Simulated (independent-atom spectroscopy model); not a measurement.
**X-ray reflectivity of In / TiSi₂ / Ir / SiO₂**

Simulated: specular X-ray reflectivity by Parratt recursion with Névot-Croce roughness and Henke factors; no beam divergence or background; θ is the grazing angle of incidence, not 2θ. Photon energy 8047.8 eV; layers from the top.

| layer | density (g/cm³) | thickness (nm) | roughness of its top (nm) |
| --- | --- | --- | --- |
| In | 6.54 | 24.3 | 0.61 |
| TiSi₂ | 3.82 | 27.5 | 0.25 |
| Ir | 21.62 | 1.76 | 0.37 |
| SiO₂ | 2.2 | substrate | 0.59 |

(θ (°), log₁₀ R): (0.070, -0.02), (0.090, -0.02), (0.110, -0.03), (0.130, -0.04), (0.150, -0.04), (0.170, -0.05), (0.190, -0.06), (0.210, -0.07), (0.230, -0.08), (0.250, -0.09), (0.270, -0.11), (0.290, -0.14), (0.310, -0.18), (0.330, -0.26), (0.350, -0.46), (0.370, -0.59), (0.390, -1.50), (0.410, -0.83), (0.430, -0.92), (0.450, -2.13), (0.470, -1.03), (0.490, -1.19), (0.510, -2.34), (0.530, -1.18), (0.550, -1.13), (0.570, -1.94), (0.590, -1.73), (0.610, -1.25), (0.630, -1.47), (0.650, -1.97), (0.670, -1.47), (0.690, -1.39), (0.710, -1.85), (0.730, -2.12), (0.750, -1.55), (0.770, -1.53), (0.790, -1.89), (0.810, -1.92), (0.830, -1.65), (0.850, -1.77)

The reflectivity stays below one half from 0.35° on. Away from its ends the grid shows 7 minima deeper than 0.02 in log₁₀ R, and log₁₀ R is -1.8 at 0.85°.
